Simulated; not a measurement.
(001) slab cut from the bulk of BaTiO3, 15 Å of vacuum:

```xyz
12
Lattice="3.9557 0.0000 0.0000 0.0000 3.9557 0.0000 0.0000 0.0000 23.2066" Properties=species:S:1:pos:R:3 pbc="T T T"
Ba    0.0000    0.0000    7.5000
O     1.9779    1.9779    7.6199
Ti    1.9779    1.9779    9.4603
O     1.9779    0.0000    9.5985
O     0.0000    1.9779    9.5985
Ba    0.0000    0.0000   11.5433
O     1.9779    1.9779   11.6632
Ti    1.9779    1.9779   13.5037
O     1.9779    0.0000   13.6418
O     0.0000    1.9779   13.6418
Ba    0.0000    0.0000   15.5866
O     1.9779    1.9779   15.7066
```

These are results of DFT PBEsol, scalar-relativistic, plane waves, PAW, not measurements. Cutoff 420 eV; k points 7×7×1 on the computed 12-atom cell (Γ-centred); Gaussian smearing, width 0.05 eV; no spin polarisation. The cell repeats along c with a dipole correction in the vacuum.

This base run converges in 18 iterations with a largest force of 3.270 eV/Å and a work function of 3.86 eV on the top face.

One setting at a time is then changed, some of them on purpose to poor values; changes count from the base run, energies are extrapolated to zero smearing, atoms stay where they are, and risky runs are capped at 50 to 100 iterations. The slab isn't stoichiometric (Ba3Ti2O7).

Q: What happens with vacuum of 22 Å?

A: It converges in 17 iterations; ΔE (meV/atom) 0.0, Δφ top (eV) -0.01, largest force (eV/Å) 3.271, largest change of a force (eV/Å) 0.002.

Q: What happens with k mesh 2×2×1?

A: It converges in 47 iterations; ΔE (meV/atom) +55.1, largest force (eV/Å) 1.911, largest change of a force (eV/Å) 1.360.

Q: What happens with isolated along c?

A: It converges in 19 iterations; ΔE (meV/atom) 0.0, Δφ top (eV) -0.01, largest force (eV/Å) 3.271, largest change of a force (eV/Å) 0.002.

Q: What happens with at most 5 SCF iterations?

A: It doesn't converge (5 iterations).

Q: What happens with no preconditioner, β = 0.7?

A: It converges in 21 iterations; ΔE (meV/atom) 0.0, largest force (eV/Å) 3.271, largest change of a force (eV/Å) 0.000. 

Spin-orbit coupling is left out, which matters for the bands of heavy elements. Spin polarisation was left out, and a magnetic state may lie lower. In some of the runs charge leaks into the vacuum, so their work functions can be off.

Cost: 8 runs of about 12 core-minutes in all, on Intel Xeon Processor @ 2.50GHz (Skylake/Cascade Lake) (shared hosts).